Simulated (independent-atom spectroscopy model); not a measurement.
Electron backscattering and penetration of HfGeS

Material: HfGeS, density 9.088 g/cm³ (from a cell in the Crystallography Open Database). Monte Carlo simulation with 6000 electron tracks, free-atom Dirac elastic cross sections and the Joy-Luo stopping power; no straggling, secondaries or channelling.

Input settings:

```yaml
task: "sem"
elements: ["Hf", "Ge", "S"]
counts: [1, 1, 1]
density: 9.088   # g/cm^3
beam_energy: [15, 30, 50]   # keV
tilt: 70   # deg
```

Beam tilt 70° from the normal.

```
beam (keV)  backscatter coefficient  mean exit energy / beam energy  depth holding 99 % of tracks (nm)  median deposition depth (nm)  radius holding 90 % of exits (nm)
        15                     0.66                            0.84                                590                           140                                320
        30                     0.66                            0.85                               1800                           470                                970
        50                     0.66                            0.85                               4100                          1100                               2200
```

Run: 1.9 s of CPU time on 1 thread of Intel(R) Xeon(R) Processor @ 2.60GHz (shared host), peak memory 0.87 GiB.
